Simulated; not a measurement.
Relaxed free-standing sheet of GeS2 (a trial structure of the 1H type):

```
CELL_PARAMETERS angstrom
3.35314 0.00000 0.00000
-1.67657 2.90390 0.00000
0.00000 0.00000 32.00000
ATOMIC_POSITIONS crystal
Ge 0.00000 0.00000 0.50000
S 0.33333 0.66667 0.54783
S 0.33333 0.66667 0.45217
```

Method: DFT PBE+D3(BJ), scalar-relativistic, plane waves, PAW. Settings: cutoff 420 eV, Γ-centred mesh 12×12×1 on the computed 3-atom cell, Gaussian smearing of 0.10 eV; no spin polarisation. No periodic images along c.

**Question.** What do its bands look like near the Fermi level?

**Answer.** Path Γ–M–K–Γ, 16 steps a segment; levels in eV from the Fermi level, bands counted among those of the PAW valence electrons:

```csv
k (1/Å),point,band 9,band 10,band 11,band 12,band 13,band 14
0.000,Γ,-2.23,-1.01,-1.01,0.12,0.12,1.03
0.068,,-2.23,-1.16,-1.04,0.04,0.10,1.13
0.135,,-2.21,-1.52,-1.11,-0.17,0.07,1.36
0.203,,-2.18,-1.99,-1.23,-0.48,0.01,1.58
0.271,,-2.50,-2.15,-1.38,-0.84,-0.06,1.72
0.338,,-3.01,-2.17,-1.55,-1.18,-0.15,1.73
0.406,,-3.49,-2.31,-1.73,-1.40,-0.25,1.63
0.473,,-3.92,-2.61,-1.91,-1.45,-0.35,1.45
0.541,,-4.25,-3.01,-2.08,-1.39,-0.45,1.22
0.609,,-4.48,-3.42,-2.24,-1.29,-0.55,0.97
0.676,,-4.59,-3.82,-2.39,-1.17,-0.64,0.72
0.744,,-4.63,-4.18,-2.52,-1.04,-0.72,0.48
0.811,,-4.61,-4.51,-2.63,-0.92,-0.78,0.25
0.879,,-4.78,-4.56,-2.71,-0.84,-0.81,0.06
0.947,,-4.98,-4.50,-2.77,-0.88,-0.73,-0.09
1.014,,-5.10,-4.47,-2.81,-0.90,-0.67,-0.18
1.082,M,-5.15,-4.45,-2.83,-0.91,-0.65,-0.21
1.121,,-5.14,-4.45,-2.86,-0.94,-0.65,-0.19
1.160,,-5.13,-4.46,-2.97,-1.02,-0.64,-0.12
1.199,,-5.11,-4.46,-3.12,-1.14,-0.63,-0.03
1.238,,-5.09,-4.48,-3.30,-1.30,-0.61,0.07
1.277,,-5.06,-4.51,-3.49,-1.48,-0.60,0.18
1.316,,-5.02,-4.57,-3.66,-1.67,-0.58,0.28
1.355,,-4.98,-4.66,-3.79,-1.88,-0.56,0.38
1.394,,-4.93,-4.79,-3.87,-2.08,-0.55,0.47
1.433,,-4.95,-4.88,-3.92,-2.29,-0.53,0.54
1.472,,-5.11,-4.83,-3.93,-2.48,-0.51,0.61
1.511,,-5.27,-4.79,-3.94,-2.65,-0.49,0.68
1.550,,-5.40,-4.74,-3.93,-2.80,-0.47,0.73
1.589,,-5.51,-4.70,-3.92,-2.93,-0.46,0.77
1.628,,-5.59,-4.67,-3.91,-3.02,-0.44,0.80
1.667,,-5.64,-4.66,-3.90,-3.08,-0.44,0.81
1.706,K,-5.66,-4.65,-3.90,-3.10,-0.43,0.82
1.784,,-5.60,-4.66,-3.91,-3.03,-0.45,0.81
1.863,,-5.43,-4.66,-3.96,-2.86,-0.49,0.81
1.941,,-5.17,-4.61,-4.04,-2.62,-0.56,0.86
2.019,,-4.85,-4.49,-4.13,-2.33,-0.66,0.96
2.097,,-4.49,-4.30,-4.23,-2.03,-0.78,1.10
2.175,,-4.33,-4.04,-4.03,-1.72,-0.91,1.27
2.253,,-4.35,-3.70,-3.62,-1.44,-1.02,1.46
2.331,,-4.27,-3.32,-3.17,-1.32,-0.99,1.63
2.409,,-4.07,-2.91,-2.73,-1.39,-0.76,1.78
2.487,,-3.73,-2.51,-2.31,-1.44,-0.53,1.88
2.565,,-3.29,-2.24,-1.92,-1.34,-0.32,1.91
2.643,,-2.77,-2.15,-1.60,-1.03,-0.16,1.85
2.721,,-2.20,-2.16,-1.34,-0.63,-0.04,1.69
2.800,,-2.20,-1.65,-1.16,-0.26,0.05,1.43
2.878,,-2.22,-1.20,-1.05,0.02,0.10,1.16
2.956,Γ,-2.23,-1.01,-1.01,0.12,0.12,1.03
```

Band gap: none (metal or semimetal).

Cost: 1 run of about 0.87 core-minutes, on Arm Neoverse V2 (shared hosts).